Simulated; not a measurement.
Consider the following.

CdO:
```
CELL_PARAMETERS angstrom
      0.00000     2.35402     2.35402
      2.35402     0.00000     2.35402
      2.35402     2.35402     0.00000
ATOMIC_POSITIONS crystal
  Cd 0.00000 0.00000 0.00000
  O  0.50000 0.50000 0.50000
```

This is the r²SCAN-relaxed structure.

### Question
All from the unnamed program at the r²SCAN level (PAW), unless another level is named. Give the Poisson's ratio.

### Answer
0.34.

### Question
Next, the elastic constants (relaxed ions, GPa)?

### Answer
C11 = 221, C12 = 112, C44 = 52.4.

Space group Fm-3m (rock salt). The cell was relaxed with r²SCAN under the symmetry of its start; phonons on a q-mesh show no instability.

Potentials: the earlier of the program's two PAW sets.
